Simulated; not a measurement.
TiS2:
```
CELL_PARAMETERS angstrom
      3.41531     0.00000     0.00000
     -1.70766     2.95775     0.00000
      0.00000     0.00000     5.79030
ATOMIC_POSITIONS crystal
  Ti 0.00000 0.00000 0.00000
  S  0.33333 0.66667 0.24214
  S  0.66667 0.33333 0.75786
```

Relaxed with r²SCAN+D4. Special points in fractions of this cell's reciprocal vectors: Γ (0.000, 0.000, 0.000); M (0.500, 0.000, 0.000); K (0.333, 0.333, 0.000); A (0.000, 0.000, 0.500); L (0.500, 0.000, 0.500); H (0.333, 0.333, 0.500).

Task: List the band energies nearest the valence-band maximum at these points for r²SCAN+D4 in a plane-wave PAW code.

Result: In eV from the valence-band maximum; about four levels below and three above (degenerate sets whole), none deeper than 8.9 eV; points with the same levels are listed once.

```tsv
k	below	above
Γ	-3.05 -3.05 -0.19 0.00 0.00	0.62 0.62 1.17
M	-2.99 -2.88 -2.63 -1.69	0.41 1.68 2.11
K	-4.28 -4.28 -2.72 -2.72 -2.50	1.32 1.96 1.96
A	-3.01 -3.01 -2.38 -0.13 -0.13	0.60 0.60 1.75
L	-3.02 -2.93 -1.44 -1.41	0.16 1.68 2.08
H	-4.04 -3.06 -2.36 -2.36	1.34 1.71 1.71
```

Space group P-3m1 (CdI2 type). The r²SCAN+D4 relaxation kept the symmetry of its start; phonons on a q-mesh show no instability. No spin polarisation was allowed.

Potentials: the earlier of the program's two PAW sets.
